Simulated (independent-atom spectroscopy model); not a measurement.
Model calculation of the angle-resolved photoelectron peak ratio of a uniform film on a substrate, with effective attenuation lengths from TPP-2M inelastic mean free paths (nominal band gaps) corrected for elastic scattering by the single-scattering albedo, Dirac-Hartree-Slater cross sections, magic-angle geometry in the dipole approximation. Angles are from the surface normal. Film PbS (7.1 g/cm³) on GaAs (5.32 g/cm³), photon energy 1486.7 eV, peaks Pb 4d5/2 (film) and Ga 2p3/2 (substrate).

Attenuation lengths: 1.87 nm for the film peak in the film, 0.880 nm for the substrate peak in the film and 0.826 nm in the substrate.

Problem. The model is R = R∞·[1 − exp(−d/(L_f cos θ))]/exp(−d/(L_s cos θ)), with L_f and L_s the lengths of the film and substrate peaks in the film, and R∞ = 1.123 the ratio of the two bulk signals. How thick is the film?

| emission angle (°) | film/substrate ratio |
| --- | --- |
| 0 | 0.400 |
| 10 | 0.408 |
| 20 | 0.436 |
| 30 | 0.491 |
| 40 | 0.589 |
| 45 | 0.667 |
| 50 | 0.776 |
| 55 | 0.937 |

Solution. d = 0.45 nm. At normal emission 1 − exp(−d/L_f) = 0.213 and exp(−d/L_s) = 0.600, which gives R ≈ 0.400.
